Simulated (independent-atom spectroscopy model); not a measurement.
# Microprobe k-ratios of Sb₇Mo₃

Material: Sb₇Mo₃, density 8.504 g/cm³ (from a DFT-relaxed cell). Simulated microprobe data: single-scattering Monte Carlo (8000 tracks, Dirac elastic cross sections, Joy-Luo stopping), k-ratios against notional pure-element standards, absorption on the way out, no fluorescence or Coster-Kronig feeding. H to Be give no line.

Beam 15 keV at normal incidence, take-off angle 52.5°.

```
 line  mass share (%)  k-ratio  k / mass fraction  escaping fraction  mean depth (nm)
Sb Lα            74.8    0.705               0.94               0.89              180
Mo Lα            25.2    0.241               0.95               0.80              200
```

Run: 0.51 s of CPU time on 1 thread of Intel(R) Xeon(R) Processor @ 2.60GHz (shared host), peak memory 0.87 GiB. The time includes the standards where they had not yet been cached.
